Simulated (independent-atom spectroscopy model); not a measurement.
# Angle-resolved photoemission from 0.61 nm Bi₂Se₃ on Si

Calculated: angle-resolved photoelectron peak ratio of a uniform film on a substrate, with effective attenuation lengths from TPP-2M inelastic mean free paths (nominal band gaps) corrected for elastic scattering by the single-scattering albedo, Dirac-Hartree-Slater cross sections, magic-angle geometry in the dipole approximation. Angles are from the surface normal. Film Bi₂Se₃ (6.12 g/cm³) on Si (2.33 g/cm³), photon energy 1486.7 eV, peaks Bi 4f7/2 (film) and Si 2s (substrate).

Attenuation lengths: 2.35 nm for the film peak in the film, 2.36 nm for the substrate peak in the film and 2.75 nm in the substrate.

The ratio is R = R∞·[1 − exp(−d/(L_f cos θ))]/exp(−d/(L_s cos θ)), with L_f and L_s the first two lengths and R∞ = 2.773 the ratio of the bulk signals, which holds the third.

```
emission angle (°)  film/substrate ratio
                 0                 0.819
                10                 0.834
                20                 0.880
                30                 0.966
                40                  1.11
                45                  1.23
                50                  1.37
                55                  1.58
```
